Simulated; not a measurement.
## Fields on a plane of Ca3BiN (anti-perovskite)

```
Ca3BiN
1.0
    4.88522     0.00000     0.00000
    0.00000     4.88522     0.00000
    0.00000     0.00000     4.88522
Ca Bi N
3 1 1
Direct
  0.50000   0.00000   0.50000
  0.00000   0.50000   0.50000
  0.50000   0.50000   0.00000
  0.00000   0.00000   0.00000
  0.50000   0.50000   0.50000
```

The slice is a {110} plane (indices of the conventional cell) through the point (0.500, 0.500, 0.500) (fractional), spanned by u = [100] and v = [011] in vectors of this cell: u (4.89 Å) and v (6.91 Å, at 90° to u). It covers one period; positions are fractions (u, v).

Atoms on it: Ca at (0.50, 0.00); Bi at (0.50, 0.50); N at (0.00, 0.00).

Level of theory: r2SCAN (plane waves to 500 eV, PAW, scalar-relativistic). k mesh 7×7×7. Near the nuclei the fields are pseudised (PAW); where an atom keeps semicore shells as valence, they peak there. Ca3BiN was relaxed with its symmetry unable to fall. Spin-orbit coupling is left out, though Bi is heavy.

| v \ u | 0.00 | 0.18 | 0.35 | 0.53 | 0.71 | 0.88 |
|---|---|---|---|---|---|---|
| 0.88 | x | 8.8 | <0.0 | x | 4.2 | 8.8 |
| 0.75 | 6.0 | 7.2 | 7.2 | 6.4 | 7.5 | 6.7 |
| 0.62 | 6.6 | 7.3 | <0.0 | x | 3.7 | 7.2 |
| 0.50 | 8.3 | 7.1 | x | x | <0.0 | 8.2 |
| 0.38 | 6.6 | 7.3 | <0.0 | x | 3.7 | 7.2 |
| 0.25 | 6.0 | 7.2 | 7.2 | 6.4 | 7.5 | 6.7 |
| 0.12 | x | 8.8 | <0.0 | x | 4.2 | 8.8 |
| 0.00 | x | x | x | x | <0.0 | x |

Values: electrostatic potential energy of an electron, from the cell's mean, in eV. Points within 1 Å of a nucleus are blanked (x), as the pseudised field means little there. Values under 0 eV are set to 0. The zero, the cell's mean, hangs on the PAW cores.

| v \ u | 0.00 | 0.12 | 0.24 | 0.35 | 0.47 | 0.59 | 0.71 | 0.82 | 0.94 |
|---|---|---|---|---|---|---|---|---|---|
| 0.92 | 0.81 | 0.82 | 0.26 | 0.52 | 0.86 | 0.82 | 0.07 | 0.71 | 0.83 |
| 0.83 | 0.66 | 0.58 | 0.21 | 0.04 | 0.11 | 0.06 | 0.06 | 0.44 | 0.65 |
| 0.75 | 0.10 | 0.11 | 0.22 | 0.46 | 0.51 | 0.50 | 0.35 | 0.13 | 0.10 |
| 0.67 | 0.04 | 0.18 | 0.58 | 0.57 | 0.47 | 0.51 | 0.62 | 0.42 | 0.07 |
| 0.58 | 0.14 | 0.47 | 0.60 | 0.43 | 0.23 | 0.35 | 0.47 | 0.61 | 0.23 |
| 0.50 | 0.19 | 0.53 | 0.53 | 0.35 | x | x | 0.43 | 0.62 | 0.31 |
| 0.42 | 0.14 | 0.47 | 0.60 | 0.43 | 0.23 | 0.35 | 0.47 | 0.61 | 0.23 |
| 0.33 | 0.04 | 0.18 | 0.58 | 0.57 | 0.47 | 0.51 | 0.62 | 0.42 | 0.07 |
| 0.25 | 0.10 | 0.11 | 0.22 | 0.46 | 0.51 | 0.50 | 0.35 | 0.13 | 0.10 |
| 0.17 | 0.66 | 0.58 | 0.21 | 0.04 | 0.11 | 0.06 | 0.06 | 0.44 | 0.65 |
| 0.08 | 0.81 | 0.82 | 0.26 | 0.52 | 0.86 | 0.82 | 0.07 | 0.71 | 0.83 |
| 0.00 | x | 0.80 | 0.23 | 0.80 | x | x | 0.20 | 0.76 | x |

Values: electron localisation function (ELF). Points within 0.5 Å of a nucleus are blanked (x), as the pseudised field means little there.

* **Density on the Ca–N line (2.44 Å) at its midpoint**: 0.28 e/Å³
* **ELF at that point**: 0.1
